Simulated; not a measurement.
## How far is this WAu2S6 from the hull?

All numbers below come from DFT PBE, scalar-relativistic, plane waves, PAW. Settings: cutoff 420 eV, Γ-centred meshes spaced at most about 0.3 Å⁻¹, and about 0.25 Å⁻¹ or finer for metals (2π included), Gaussian smearing. No spin polarisation.

Formation energies are uncorrected and refer to the elements' standard structures at the same level.

All energies are static (0 K, no zero-point motion). Weakly bound directions are ill-defined at this level, which has no dispersion term (WS2 P6_3/mmc). These runs have no spin–orbit coupling, which can matter for Au and W. The reference form of S is held partly by dispersion forces, which this level lacks.

The competitors are the elements and 2 reference phases of this chemical system (from databases or known types: Au2S, WS2), relaxed at the same level; other known phases may be missing.

The candidate was reached from: Rb2TeCl6 type (Fm-3m).

```
W S Au
1.0
     0.00000    4.44609    4.44609
     4.44609    0.00000    4.44609
     4.44609    4.44609    0.00000
W S Au
1 6 2
Direct
  0.00000 0.00000 0.00000
  0.73585 0.26415 0.26415
  0.26415 0.73585 0.26415
  0.26415 0.73585 0.73585
  0.73585 0.26415 0.73585
  0.26415 0.26415 0.73585
  0.73585 0.73585 0.26415
  0.25000 0.25000 0.25000
  0.75000 0.75000 0.75000
```

Problem. Is it stable, and against what?

Solution. Not stable. Its formation energy is 0.623 eV/atom. The lowest competing mixture at this composition is this:

```
phase         space group             source  share of atoms  ΔE_f (eV/atom)
    S                   -            element          0.3333         -0.0011
 Au2S     Pn-3m (No. 224)  Materials Project          0.3333          -0.095
  WS2  P6_3/mmc (No. 194)  Materials Project          0.3333          -0.833
```

The lowest database cell of S (-0.0011) lies slightly below the reference, hence the non-zero entry.

The mixture lies at -0.310 eV/atom, and the candidate lies 0.93 eV/atom above it. The candidate matches no cell in the subsets of the Crystallography Open Database and the Materials Project at hand. A phase this far over the hull is unlikely to be made.
